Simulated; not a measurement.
## CsCl-type CmMg

Method: PBE, scalar-relativistic; collinear spin; PAW, 420 eV, Γ-centred 4×4×7 mesh, 0.05 eV Gaussian smearing; PAW files: the program's generated set soft_2.

```cif
data_structure
_symmetry_space_group_name_H-M 'P 1'
_symmetry_Int_Tables_number 1
_cell_length_a 7.6428
_cell_length_b 7.6428
_cell_length_c 3.8214
_cell_angle_alpha 90.000
_cell_angle_beta 90.000
_cell_angle_gamma 90.000
_cell_volume 223.21
loop_
_atom_site_label
_atom_site_type_symbol
_atom_site_fract_x
_atom_site_fract_y
_atom_site_fract_z
_atom_site_occupancy
Cm1 Cm 0.00000 0.00000 0.00000 1
Mg1 Mg 0.25000 0.25000 0.50000 1
Cm2 Cm 0.00000 0.50000 0.00000 1
Mg2 Mg 0.25000 0.75000 0.50000 1
Cm3 Cm 0.50000 0.00000 0.00000 1
Mg3 Mg 0.75000 0.25000 0.50000 1
Cm4 Cm 0.50000 0.50000 0.00000 1
Mg4 Mg 0.75000 0.75000 0.50000 1
```

The cell came from substitution into a structure type; no database entry of this phase was matched, which doesn't show that none exists.

Starting moments: Cm 7.7 μB on each such atom, all parallel.

The run ends ferromagnetic, with site spin moments Cm 6.98 μB.

The cell above (space group Pm-3m at a tolerance of 0.05 Å) comes from a relaxation within its symmetry on a finer mesh. All atoms were then moved at random (spread 0.05 Å) and the cell was relaxed without symmetry at fixed volume.

Is the structure a local minimum under this test?

It returns: the energy ends within 0.1 meV/atom of the undisturbed cell and space group Pm-3m is found again (tolerance 0.05 Å). The test covers only distortions that fit this cell.

Without a U the 5f levels of Cm lie too near the Fermi level, so their share of the states there, and what hangs on it, is overstated. For elements this heavy, spin–orbit coupling would shift levels and gaps; it isn't included here. The program warned that another magnetic order may lie lower. Site moments are of spin, integrated over atomic spheres. No antiparallel order was tried. The k-mesh is coarse, so small energy differences aren't converged.

Wall time of the runs with 8 atoms in the input, where recorded: PBE single point, 63 s; PBE fixed-volume relaxation, 9.7 min. They ran on 2 threads (processor not recorded). This isn't a like-for-like benchmark. The program was a development build.
